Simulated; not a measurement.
AlN (zinc blende), relaxed and computed with several functionals (plane waves, PAW).

```
functional  a (Å)  gap (eV)  ΔH_f (eV/atom)  B₀ by P(V) fit (GPa)
----------  -----  --------  --------------  --------------------
PBE         4.403      3.31           -1.34                   192
LDA         4.342      3.25           -1.65                   210
r²SCAN      4.370      3.94           -1.60                   210
```

All cells were relaxed under the symmetry of their starts (and spin orders); stability against distortions was not tested throughout.

Potentials: the later of the program's two PAW sets.

The program is a plane-wave DFT code.

Formation energies count from the lowest solids of the elements computed at the same level, not from gases.
